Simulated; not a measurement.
With PBE (plane waves, PAW), CoPtO₂ in the trigonal phase (R-3m; Co on 3b, Pt on 3a, O on 6c) relaxes to a = 2.854 Å, c = 17.901 Å. Co has 6 nearest neighbours from 1.91 Å (octahedral); Pt has 2 nearest neighbours from 2.01 Å (linear); O has 4 nearest neighbours from 1.91 Å (tetrahedral). Against the elements it lies at -0.82 eV/atom, with no fitted shifts.

Electronic character: metallic (no gap).

Symmetry was held in the PBE relaxation. The run is not spin-polarised. No Hubbard U is applied. Without spin polarisation and U, an open-shell compound can come out a false metal. The references are the lowest solids computed at this level, not always the standard phases (solids in place of the gases). Spin–orbit coupling is left out wherever it is not named.

Potentials: the later of the program's two PAW sets.
